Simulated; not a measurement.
The relaxed structure here is a generated cell of Si2Ni: the first start was made by placing the elements on the sites of a structure type, and the end was not matched to a known phase here, so it may be hypothetical. Known forms of Si2Ni include space group No. 225.

One stationary structure of Si₂Ni. Space group P6/mmm (No. 191). Method: PBE (plane waves to 420 eV, PAW, scalar-relativistic).

```cif
data_NiSi2
_chemical_formula_sum 'Ni1 Si2'
_space_group_name_H-M_alt 'P6/mmm'
_space_group_IT_number 191
_space_group_name_Hall '-P 6 2'
_cell_length_a 4.26313
_cell_length_b 4.26313
_cell_length_c 2.49749
_cell_angle_alpha 90.000
_cell_angle_beta 90.000
_cell_angle_gamma 120.000
loop_
_atom_site_label
_atom_site_type_symbol
_atom_site_symmetry_multiplicity
_atom_site_Wyckoff_symbol
_atom_site_fract_x
_atom_site_fract_y
_atom_site_fract_z
_atom_site_occupancy
Ni1 Ni 1 a 0.00000 0.00000 0.00000 1
Si1 Si 2 d 0.33333 0.66667 0.50000 1
```

| Property | Value |
|---|---|
| Volume per atom | 13.10 Å³ |
| Band gap | no gap (metallic) |
| Density of states at the Fermi level | about 0.76 states/eV/atom (0.05 eV Fermi–Dirac broadening, 13×13×18 k-mesh) |
| Magnetic moment | zero (the starting moments vanished) |
| Shortest distances | Si–Si 2.46 Å; Ni–Ni 2.50 Å; Ni–Si 2.76 Å |
| k-mesh | 13×13×18 |

Band energies at high-symmetry points (eV from the Fermi level; labels of this space group; no spin-orbit coupling), from −5 eV up to 1.4 eV:

```csv
point,energies
Γ,-4.64 -3.15 -1.66 -1.66 -0.92 -0.92 -0.09 -0.09
M,-2.47 -2.20 -0.98 -0.93 -0.64
K,-2.79 -2.30 -2.30 -0.96 -0.96
A,-3.06 -3.06 -2.02 -2.02 -0.46 -0.46 -0.44 -0.06
L,-4.71 -3.88 -1.58 -1.56 -0.99 -0.01 0.57 0.87
H,-4.91 -4.91 -3.56 -2.02 -1.28 -1.28 -1.19 -1.19
```

No spin polarisation in the result: the starting moments vanished. A magnetic state may lie lower.

The run could not lose the symmetry of its start: the end is stationary, and may be a saddle point rather than a minimum.

All atoms sit on sites fixed by symmetry, so only the cell could relax.
